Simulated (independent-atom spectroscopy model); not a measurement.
Model calculation of the angle-resolved photoelectron peak ratio of a uniform film on a substrate, with effective attenuation lengths from TPP-2M inelastic mean free paths (nominal band gaps) corrected for elastic scattering by the single-scattering albedo, Dirac-Hartree-Slater cross sections, magic-angle geometry in the dipole approximation. Angles are from the surface normal. Film HfN (12.19 g/cm³) on Si (2.33 g/cm³), photon energy 9251.7 eV, peaks Hf 3p3/2 (film) and Si 1s (substrate).

Attenuation lengths: 6.94 nm for the film peak in the film, 7.18 nm for the substrate peak in the film and 12.1 nm in the substrate.

Question: The model is R = R∞·[1 − exp(−d/(L_f cos θ))]/exp(−d/(L_s cos θ)), with L_f and L_s the lengths of the film and substrate peaks in the film, and R∞ = 1.934 the ratio of the two bulk signals. How thick is the film?

```csv
emission angle (°),film/substrate ratio
0,0.751
10,0.765
20,0.808
30,0.890
40,1.03
45,1.14
50,1.28
55,1.48
```

Answer: d = 2.3 nm. At normal emission 1 − exp(−d/L_f) = 0.282 and exp(−d/L_s) = 0.726, which gives R ≈ 0.751.
